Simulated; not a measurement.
**Calculated electric field gradients for Bi₂Se₃**

The cell is an entry of the Crystallography Open Database (COD), its atoms then relaxed with PBE in this cell.

```yaml
crystal:
  lattice:
    - [1.96496, 1.13447, 9.14266]
    - [-1.96496, 1.13447, 9.14266]
    - [0.00000, -2.26894, 9.14266]
  atoms:
    - { symbol: Bi, position: [0.59732, 0.59732, 0.59732] }
    - { symbol: Bi, position: [0.40268, 0.40268, 0.40268] }
    - { symbol: Se, position: [0.79544, 0.79544, 0.79544] }
    - { symbol: Se, position: [0.20456, 0.20456, 0.20456] }
    - { symbol: Se, position: [0.00000, 0.00000, 0.00000] }
```

Sites (sets of like atoms) are named by element and the number of their first atom in this list.

Method: Kohn–Sham DFT, LDA, plane waves and PAW, scalar-relativistic, 420 eV cutoff, Γ-centred 14×14×14 k-points, Fermi–Dirac smearing 0.05 eV.

C_Q = eQV_zz/h, which is 24.18 MHz for Q = 1 b and V_zz = 10²¹ V/m²; η = (V_xx − V_yy)/V_zz.

²⁰⁹Bi: I = 9/2, Q = -516.0 mb. Nuclear quadrupole moments: year-2017 set (Pyykkö).

```tsv
site	atoms (order as listed)	first shell	V_zz (10²¹ V/m²)	η	C_Q (MHz)
Bi	1, 2	6 Se at 2.79–2.96 Å	2.70	0.00	-33.7
Se3	3, 4	3 Bi at 2.79 Å	4.24	0.00	–
Se5	5	6 Bi at 2.96 Å	9.39	0.00	–
```

An axis of threefold or higher order runs through Bi, Se3 and Se5, so V_zz lies along it and η is zero.

Se has no stable isotope with a ground-state quadrupole moment in the table, so no C_Q is given.

At this cell the LDA pressure is 7 GPa, so with LDA the cell would grow if it were relaxed. Spin–orbit coupling is left out, which by the program's warning shifts gradients at and beside heavy atoms such as Bi by some per cent, and by up to a factor of two. With a gap of 0.11 eV under a smearing of 0.05 eV the band edges are partly filled, so small gradients can hang on the smearing and the k-mesh.

The run took 60 s of wall time (59 s of CPU time) and 1.2 GiB at its peak, on 1 thread of Intel Xeon 6975P-C (Granite Rapids) (x86_64; 16 cores open to the job, memory cap 3.0 GiB, no GPU), a shared host with a load of 0.4 a core.
